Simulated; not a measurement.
Problem. ScAg (CsCl type, Pm-3m) is relaxed with PBE in a plane-wave PAW code. What lattice parameters of the conventional cell result?

Solution. a = 3.437 Å.

The workflow started from an entry of the Crystallography Open Database (COD). Its standing as an ambient phase is unchecked. The PBE relaxation kept the symmetry of its start; whether a distortion lowers the energy is not shown. The run is not spin-polarised.

Potentials: the later of the program's two PAW sets.
